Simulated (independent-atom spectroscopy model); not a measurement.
Nd₂Zn₁₅Ge₂: electron backscattering and penetration

Material: Nd₂Zn₁₅Ge₂, density 7.236 g/cm³ (from a DFT-relaxed cell). Monte Carlo simulation with 6000 electron tracks, free-atom Dirac elastic cross sections and the Joy-Luo stopping power; no straggling, secondaries or channelling.

Input settings:

```yaml
task: "sem"
elements: ["Nd", "Zn", "Ge"]
counts: [2, 15, 2]
density: 7.236   # g/cm^3
beam_energy: [5, 10, 25]   # keV
tilt: 0   # deg
```

Beam tilt 0° from the normal.

| beam (keV) | backscatter coefficient | mean exit energy / beam energy | depth holding 99 % of tracks (nm) | median deposition depth (nm) | radius holding 90 % of exits (nm) |
| --- | --- | --- | --- | --- | --- |
| 5 | 0.33 | 0.71 | 140 | 42 | 71 |
| 10 | 0.34 | 0.71 | 410 | 120 | 220 |
| 25 | 0.34 | 0.70 | 1800 | 560 | 1000 |

Run: 0.80 s of CPU time on 1 thread of Intel(R) Xeon(R) Processor @ 2.60GHz (shared host), peak memory 0.87 GiB.
